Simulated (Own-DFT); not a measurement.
# How strain changes the stress of 4H SiC, 72 atoms (C36Si36)

These are calculations, not measurements. They come from Own-DFT, an in-house plane-wave density functional program, since retired, whose code no person has reviewed. Each row is one single-point run on a periodic cell that was not relaxed, without spin or spin-orbit coupling.

Settings of every run: PBE; PseudoDojo norm-conserving scalar-relativistic files; cutoff 42 hartree; 4 x 4 x 3 k mesh centred on Gamma; Fermi-Dirac smearing of 0.1 eV.

Known limits: forces on such cells passed a denser k mesh, each cell not checked; stress not checked against mesh or cutoff.

Unstrained cell vectors in Å: (9.248, 0.000, 0.000); (-4.624, 8.009, 0.000); (0.000, 0.000, 10.068). The unstrained cell has measured lattice constants (interpolated for alloys), not those of this functional. That, the random moves and any unrelaxed bonds set the pressure at no strain. Each run strains this cell uniformly, with the atoms carried along. Every atom was also moved at random, by a Gaussian of width 0.05 Å on each axis. Strain is the symmetric tensor, in per cent. Stress is positive in tension, and the pressure is minus a third of its trace.

| run | e_xx (%) | e_yy (%) | e_zz (%) | e_yz (%) | e_xz (%) | e_xy (%) | s_xx (GPa) | s_yy (GPa) | s_zz (GPa) | s_yz (GPa) | s_xz (GPa) | s_xy (GPa) | P (GPa) | E (meV/atom) |
|---|---|---|---|---|---|---|---|---|---|---|---|---|---|---|
| 1 | -1.96 | 0.72 | -1.90 | 1.90 | 0.97 | 0.22 | -15.46 | -2.86 | -21.64 | 5.84 | 4.56 | 0.48 | 13.32 | 44.6 |
| 2 | -1.57 | 0.88 | -0.50 | -0.07 | 1.47 | 1.82 | -14.86 | -2.79 | -8.76 | -1.96 | 6.52 | 10.13 | 8.80 | 34.0 |
| 3 | -1.68 | 2.00 | 1.48 | -1.12 | 0.83 | 1.72 | -12.18 | 5.28 | 2.41 | -3.06 | 3.36 | 5.74 | 1.50 | 13.9 |
| 4 | -1.28 | 1.92 | 1.59 | -0.70 | -0.39 | 1.66 | -9.99 | 4.88 | 2.67 | -2.17 | -1.59 | 6.51 | 0.81 | 17.1 |
| 5 | 0.28 | -1.65 | 1.62 | -1.98 | 1.06 | -1.07 | -4.47 | -13.60 | 3.16 | -7.74 | 3.91 | -3.70 | 4.97 | 18.9 |
| 6 | 1.07 | 0.00 | 0.21 | 1.49 | 0.46 | -0.28 | 1.31 | -3.73 | -5.00 | 5.27 | 0.77 | -0.87 | 2.47 | 3.5 |
| 7 | 0.94 | -1.08 | 1.59 | -1.48 | 1.38 | -0.08 | -1.16 | -8.66 | 2.44 | -5.71 | 3.85 | -0.82 | 2.46 | 22.2 |
| 8 | 1.20 | -1.73 | -1.86 | 0.21 | -0.26 | 0.31 | -1.42 | -14.73 | -18.46 | -0.91 | -0.36 | 3.08 | 11.54 | 39.0 |
| 9 | -0.91 | 0.38 | 0.47 | 1.99 | -0.57 | 0.97 | -7.67 | -4.52 | -3.27 | 7.26 | -1.00 | 3.97 | 5.15 | 4.4 |
| 10 | 1.00 | -1.75 | 1.35 | 1.31 | 0.65 | 1.24 | -0.26 | -14.16 | 2.83 | 3.99 | 2.60 | 5.40 | 3.86 | 5.7 |
| 11 | -0.35 | -0.04 | -0.15 | -0.01 | -0.84 | 0.83 | -6.20 | -5.18 | -7.34 | 0.04 | -3.25 | 3.41 | 6.24 | 0.0 |
| 12 | 1.28 | 0.23 | 1.65 | 0.22 | -0.41 | -1.60 | 1.00 | -2.02 | 4.29 | 1.03 | -0.27 | -7.83 | -1.09 | 15.3 |
| 13 | 0.88 | -0.85 | 1.60 | -0.82 | 0.05 | -0.05 | 0.96 | -7.90 | 2.43 | -3.39 | 0.24 | 1.08 | 1.50 | 1.2 |
| 14 | -1.64 | 1.19 | 0.40 | -0.71 | -1.48 | -1.99 | -13.03 | 0.77 | -3.64 | -2.20 | -5.62 | -8.64 | 5.30 | 17.3 |
| 15 | 0.71 | 0.96 | -0.89 | 0.27 | -0.27 | -1.58 | -2.30 | 2.16 | -11.38 | 1.14 | -2.10 | -5.81 | 3.84 | 14.5 |
| 16 | 0.27 | 0.94 | -1.04 | 1.48 | 0.66 | 1.31 | -2.00 | -0.88 | -10.71 | 5.59 | 2.07 | 4.53 | 4.53 | 6.2 |
| 17 | 0.22 | 0.51 | -0.68 | -0.31 | -0.75 | 0.58 | ? | ? | ? | ? | ? | ? | ? | ? |

E is the free energy for each atom above the lowest run shown.

## Worked fit

Each stress component was fitted by least squares to a constant and the strains of the runs shown, as fractions, with shears doubled. Shear strains stay in the fit of a normal stress only where such slopes are resolved. The slopes, in GPa:

| stress | at no strain | per e_xx | per e_yy | per e_zz | scatter |
|---|---|---|---|---|---|
| s_xx | -5.1 | 518 ± 36 | 59 ± 35 | 40 ± 24 | 1.20 |
| s_yy | -5.0 | 110 ± 24 | 576 ± 23 | 36 ± 16 | 0.81 |
| s_zz | -6.5 | 63 ± 36 | 49 ± 35 | 622 ± 24 | 1.19 |

Each shear stress against twice its own strain: yz 183 ± 7, xz 180 ± 15, xy 216 ± 14 GPa. These are stiffnesses along x, y and z of the frame in which the cell vectors are given, which need not be the crystal's axes. The atoms are held to the strained lattice; where symmetry lets them move under strain, relaxing them would lower some slopes. The table should be nearly symmetric about its diagonal, and what it lacks of that shows the noise. A ninth of its sum, 230 ± 7 GPa, estimates the bulk modulus near the mean pressure of these runs, 4.7 GPa, so it lies above the value at zero pressure.

## Withheld run

Question: what normal stresses and pressure should run 17 give?

The fit gives s_xx = -3.9, s_yy = -2.1, s_zz = -10.4 and P = 5.5 GPa. The calculation gave -2.81, -3.11, -8.59 and P = 4.84 GPa.
